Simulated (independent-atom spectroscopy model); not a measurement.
## X-ray reflectivity of Si / GaAs

Simulated: specular X-ray reflectivity by Parratt recursion with Névot-Croce roughness and Henke factors; no beam divergence or background; θ is the grazing angle of incidence, not 2θ. Photon energy 6930.3 eV; layers from the top.

| layer | density (g/cm³) | thickness (nm) | roughness of its top (nm) |
| --- | --- | --- | --- |
| Si | 2.3 | 2.61 | 0.21 |
| GaAs | 5.32 | substrate | 0.84 |

| θ (°) | log₁₀ R |
| --- | --- |
| 0.1 | -0.01 |
| 0.15 | -0.01 |
| 0.2 | -0.02 |
| 0.25 | -0.03 |
| 0.3 | -0.05 |
| 0.35 | -0.13 |
| 0.4 | -0.89 |
| 0.45 | -1.36 |
| 0.5 | -1.72 |
| 0.55 | -2.04 |
| 0.6 | -2.33 |
| 0.65 | -2.61 |
| 0.7 | -2.89 |
| 0.75 | -3.18 |
| 0.8 | -3.47 |
| 0.85 | -3.78 |
| 0.9 | -4.08 |
| 0.95 | -4.34 |
| 1 | -4.48 |
| 1.05 | -4.47 |
| 1.1 | -4.41 |
| 1.15 | -4.34 |
| 1.2 | -4.29 |
| 1.25 | -4.25 |
| 1.3 | -4.23 |
| 1.35 | -4.22 |
| 1.4 | -4.23 |
| 1.45 | -4.24 |
| 1.5 | -4.27 |
| 1.55 | -4.30 |
| 1.6 | -4.33 |
| 1.65 | -4.37 |
| 1.7 | -4.42 |
| 1.75 | -4.47 |
| 1.8 | -4.52 |
| 1.85 | -4.58 |
| 1.9 | -4.64 |
| 1.95 | -4.69 |
| 2 | -4.75 |
| 2.05 | -4.82 |
| 2.1 | -4.88 |
| 2.15 | -4.94 |
| 2.2 | -5.00 |
| 2.25 | -5.06 |
| 2.3 | -5.12 |
| 2.35 | -5.17 |
| 2.4 | -5.23 |
| 2.45 | -5.28 |
| 2.5 | -5.33 |
| 2.55 | -5.37 |

The reflectivity stays below one half from 0.4° on. Away from its ends the grid shows 1 minimum deeper than 0.02 in log₁₀ R, and log₁₀ R is -5.4 at 2.55°.
